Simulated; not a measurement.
According to PBE in a plane-wave PAW code, TeMo in the orthorhombic phase (Cmcm; Te on 4c, Mo on 4c) relaxes to a = 3.587 Å, b = 10.093 Å, c = 4.517 Å. Against the elements it lies at 0.36 eV/atom, with no fitted shifts.

Electronic character: metallic (no gap).

The start of the workflow was typed in or built on a structure type; neither database checked (COD, Materials Project) lists it. Its standing as an ambient phase is unchecked. The PBE relaxation kept the symmetry of its start; its stability against distortions is not shown here. The run is not spin-polarised. Its formation energy is positive at this level, so the cell may be metastable or incomplete. The references are the lowest solids computed at this level, not always the standard phases. Scalar-relativistic: spin–orbit coupling is off unless named, which matters more the heavier the elements.

Potentials: the earlier of the program's two PAW sets.
